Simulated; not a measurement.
How much do the gradients of MgAu4Se4Cl4O12 depend on the method?

Cell: a computed structure from the Materials Project (it need not be an observed phase), atoms as given.

```
Mg Se Au Cl O
1.0
     5.32904    0.00000    0.00000
     0.29819   10.02380    0.00000
     0.67146    1.41401   10.78651
Mg Se Au Cl O
1 4 4 4 12
Direct
  0.68474 0.66517 0.00447
  0.76421 0.85843 0.29071
  0.13849 0.73327 0.83143
  0.85755 0.28078 0.12447
  0.24178 0.13175 0.74031
  0.03565 0.57383 0.21838
  0.01068 0.99156 0.01215
  0.98571 0.40427 0.83160
  0.99120 0.00082 0.51193
  0.25885 0.48265 0.66660
  0.53354 0.57550 0.20913
  0.23827 0.18529 0.45020
  0.73962 0.81710 0.57851
  0.71569 0.92732 0.13761
  0.73714 0.35115 0.98232
  0.03897 0.76260 0.27967
  0.08745 0.16625 0.08029
  0.08688 0.38978 0.15263
  0.94517 0.81059 0.94419
  0.41410 0.70903 0.89523
  0.96147 0.22036 0.77401
  0.89606 0.00375 0.33456
  0.96143 0.58626 0.89523
  0.30718 0.04497 0.88292
  0.09042 0.99628 0.68928
```

Atom numbers follow the list; atoms alike are taken as one site, whose name carries the number of the first.

First run. Method: Kohn–Sham DFT, PBE, plane waves and PAW, scalar-relativistic, 420 eV cutoff, Γ-centred 6×3×3 k-points, Fermi–Dirac smearing 0.05 eV.

| site | atom | V_zz (10²¹ V/m²) | η |
| --- | --- | --- | --- |
| Mg | 1 | 2.26 | 0.41 |
| Se2 | 2 | -30.2 | 0.13 |
| Se3 | 3 | -31.6 | 0.13 |
| Se4 | 4 | -30.1 | 0.20 |
| Se5 | 5 | -30.0 | 0.02 |
| Au6 | 6 | -16.52 | 0.66 |
| Au7 | 7 | -3.93 | 0.51 |
| Au8 | 8 | 5.59 | 0.77 |
| Au9 | 9 | -10.06 | 0.91 |
| Cl10 | 10 | 28.0 | 0.11 |
| Cl11 | 11 | 16.26 | 0.60 |
| O16 | 16 | 13.85 | 0.72 |
| O19 | 19 | 13.97 | 0.92 |
| O23 | 23 | -13.55 | 0.96 |

Second run. The same atoms and settings, except that the functional is r2SCAN, the cutoff is 500 eV and the mesh is 6×4×3.

Q: What does the second run give?

A: 

```tsv
site	atom	V_zz	η	change of V_zz
Mg	1	2.20	0.44	-0.06
Se2	2	-32.3	0.13	-2.09
Se3	3	-33.9	0.15	-2.30
Se4	4	-32.1	0.20	-2.04
Se5	5	-32.0	0.01	-2.05
Au6	6	-23.5	0.69	-7.00
Au7	7	-3.01	0.85	–
Au8	8	-4.57	0.19	–
Au9	9	6.37	0.68	–
Cl10	10	27.5	0.09	-0.51
Cl11	11	15.30	0.60	-0.96
O16	16	14.56	0.68	+0.71
O19	19	14.64	0.87	+0.67
O23	23	-13.87	0.99	-0.32
```

The largest change of V_zz along a kept axis is on Au6, from -16.52 to -23.5. In per cent, |V_zz| changes by -3 on Mg, +7 on Se, +42 on Au, -6 to -2 on Cl, +2 to +5 on O (all sites that start above 2, bar those whose gradient vanishes or changes sign or whose main axis turns by over 40°). On Au9, Au8, Au7 the largest principal value lies along another axis in the second run, so the two V_zz can't be compared directly. The table leaves out 11 of the 25 sites, with |V_zz| up to 29.47; their tensors move by 0.95 at most along any direction. The statements above cover all sites.

Spin–orbit coupling is left out, which by the program's warning shifts gradients at and beside heavy atoms such as Au by some per cent, and by up to a factor of two.
For the first run: The largest force is 0.3 eV/Å, so the atoms aren't at the calculated equilibrium and relaxing them would move these values.
For the second run: The largest force is 1.2 eV/Å, so the atoms aren't at the calculated equilibrium and relaxing them would move these values. With these PAW files V_zz is typically within 2 to 3 % of all-electron values, but misses above 10 % occur on Au.

Run times: of two timed runs behind this (inputs of 25 atoms), the shorter took 6.7 min of wall time and the longer 17 min, on 2 threads of Intel Xeon at 2.5 GHz (Skylake/Cascade Lake). Launch command: `dft run input.yaml --threads 2 --pin off --max-ram 5120MiB --backend cpu --events-out ev --progress --plain --runs-dir out`. The hosts were shared, and the program was a development build.
